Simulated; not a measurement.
Is this InSb2 stable against decomposition?

Method: DFT PBE, scalar-relativistic, plane waves, PAW. Settings: cutoff 420 eV, Γ-centred meshes spaced at most about 0.3 Å⁻¹, and about 0.25 Å⁻¹ or finer for metals (2π included), Gaussian smearing. No spin polarisation.

Formation energies are uncorrected and refer to the elements' standard structures at the same level.

All energies are static (0 K, no zero-point motion). Spin–orbit coupling, which can matter for Sb, is left out.

The competitors are the elements and 5 reference phases of this chemical system (from databases or known types: In2Sb, In3Sb, In5Sb3, InSb, InSb3), relaxed at the same level; other known phases may be missing.

The candidate was reached from: In2Pt type (Fm-3m).

```
CELL_PARAMETERS angstrom
0.00000 3.61568 3.61568
3.61568 0.00000 3.61568
3.61568 3.61568 0.00000
ATOMIC_POSITIONS crystal
In 0.00000 0.00000 0.00000
Sb 0.75000 0.75000 0.75000
Sb 0.25000 0.25000 0.25000
```

The lowest competing mixture at this composition:

```
phase      space group   source  share of atoms  ΔE_f (eV/atom)
   Sb                -  element          0.3333         -0.0015
 InSb  F-43m (No. 216)      COD          0.6667          -0.128
```

The lowest database cell of Sb (-0.0015) lies slightly below the reference, hence the non-zero entry.

Task: What are the hull's energy here, the candidate's formation energy and its margin?

Result: The hull lies at -0.086 eV/atom, the weighted sum of the last column. The candidate has 0.244 eV/atom, which is 0.33 eV/atom above it. The candidate matches no cell in the subsets of the Crystallography Open Database and the Materials Project at hand. A phase this far over the hull is unlikely to be made. It has the fluorite type.
